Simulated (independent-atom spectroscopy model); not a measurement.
Calculated for a thin film: kinematic factor at the mean atomic weight, Rutherford cross section in the laboratory frame with L'Ecuyer screening, area = atoms × cross section. Energy loss, isotope splitting and nuclear resonances are left out, resolution is ideal, and atoms about as light as the ion give no peak. Conditions: 2.3 MeV ⁴He ions, scattering angle 160°.

Question: Which composition gives this spectrum?

```
energy (keV)  relative intensity
        1765                15.0
        2025               100.0
        2090                83.5
```

In this model the signal per atom, relative to the largest, is 0.180 for the peak at 1765, 0.599 for the peak at 2025, 1.00 for the peak at 2090.

A. Dy₂NiSb
B. DyNiSb₂
C. Dy₂NiSb₄
D. Dy₅Ni₂Sb

Answer: B. Assignments: 1765 Ni, 2025 Sb, 2090 Dy. Intensity over signal per atom gives Ni 15.0/0.180 ≈ 84, Sb 100.0/0.599 ≈ 170, Dy 83.5/1.00 ≈ 84, in the ratio 1 : 2 : 1.
